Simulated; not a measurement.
SbTeI:
```cif
data_I4Sb4Te4
_chemical_formula_sum 'Sb4 Te4 I4'
_space_group_name_H-M_alt 'C2/m'
_space_group_IT_number 12
_space_group_name_Hall '-C 2y'
_cell_length_a 14.87042
_cell_length_b 4.30305
_cell_length_c 9.81733
_cell_angle_alpha 90.000
_cell_angle_beta 130.617
_cell_angle_gamma 90.000
loop_
_atom_site_label
_atom_site_type_symbol
_atom_site_symmetry_multiplicity
_atom_site_Wyckoff_symbol
_atom_site_fract_x
_atom_site_fract_y
_atom_site_fract_z
_atom_site_occupancy
Sb1 Sb 4 i 0.13018 0.00000 0.50318 1
Te1 Te 4 i 0.18691 0.00000 0.27506 1
I1 I 4 i 0.43003 0.00000 0.22455 1
```
(The calculation used a cell of 6 atoms; values per cell refer to that cell.)

Relaxed at zero pressure with PBE (plane waves, PAW).

### Question
The volume is lowered by 3 % and shape and atoms relax at that volume. What pressure results, and how do the axes share the change?

### Answer
0.2 GPa; a -1.2 %, b -0.2 %, c -1.5 %; the energy rises by 1 meV/atom.

### Question
Give the new structure.

### Answer

Space group C2/m (No. 12); a = 14.696 Å, b = 4.296 Å, c = 9.669 Å, α = 90.00°, β = 130.73°, γ = 90.00°

| atom | site | symmetry | x | y | z |
|---|---|---|---|---|---|
| Sb | 4i | m | 0.1302 | 0.0000 | 0.7559 |
| Te | 4i | m | 0.1842 | 0.0000 | 0.0989 |
| I | 4i | m | 0.0735 | 0.5000 | 0.3648 |

The phase is kept; no other phase was compared at this pressure.

The first step of the workflow began from a Materials Project structure, measured or hypothetical; the Crystallography Open Database files this formula in space group No. 12, but the cells were not matched. Its standing as an ambient phase is unchecked. The PBE relaxation kept the symmetry of its start; its stability against distortions is not shown here. A crystal of weakly bound chains computed without a dispersion correction: the cell and the soft elastic constants depend strongly on that. Scalar-relativistic: spin–orbit coupling is off unless named, which matters more the heavier the elements.

Potentials: the later of the program's two PAW sets.
